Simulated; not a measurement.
**B4C and its competing phases**

The calculation used an electronic-structure code, DFT PBE, scalar-relativistic, plane waves, PAW. All cells share a 420 eV cutoff and Γ-centred k meshes spaced at most about 0.3 Å⁻¹ (about 0.25 or finer for metals, 2π included). No spin polarisation.

Formation energies are uncorrected and refer to the elements' standard structures at the same level.

All energies are static (0 K, no zero-point motion). The reference form of C is held partly by dispersion forces, which this level lacks.

The competitors are the elements and 3 reference phases of this chemical system (from databases or known types: B13C2, B4C, B6C), relaxed at the same level; other known phases may be missing.

The candidate was reached from: MnGa4 type (Im-3m).

```cif
data_structure
_symmetry_space_group_name_H-M 'P 1'
_symmetry_Int_Tables_number 1
_cell_length_a 3.4398
_cell_length_b 3.4398
_cell_length_c 3.4398
_cell_angle_alpha 109.471
_cell_angle_beta 109.471
_cell_angle_gamma 109.471
_cell_volume 31.33
loop_
_atom_site_label
_atom_site_type_symbol
_atom_site_fract_x
_atom_site_fract_y
_atom_site_fract_z
_atom_site_occupancy
B1 B 0.00000 0.00000 0.50000 1
B2 B 0.50000 0.00000 0.00000 1
B3 B 0.00000 0.50000 0.00000 1
B4 B 0.50000 0.50000 0.50000 1
C1 C 0.00000 0.00000 0.00000 1
```

Task: Is it stable, and against what?

Result: Not the lowest form: another structure of the same formula lies lower. Its formation energy is 1.399 eV/atom. The lowest competing phase at this composition is this:

| phase | space group | source | share of atoms | ΔE_f (eV/atom) |
| --- | --- | --- | --- | --- |
| B4C | Cm (No. 8) | Materials Project | 1.0000 | -0.100 |

The candidate lies 1.50 eV/atom above this phase. The candidate matches no cell in the subsets of the Crystallography Open Database and the Materials Project at hand. A phase this far over the hull is unlikely to be made. Shaken at random and relaxed again it fell by 1.01 eV/atom, so it probably isn't a firm minimum. The Crystallography Open Database lists this formula in another space group (No. 166). It holds B–B bonds in all directions (shortest 1.99 Å).
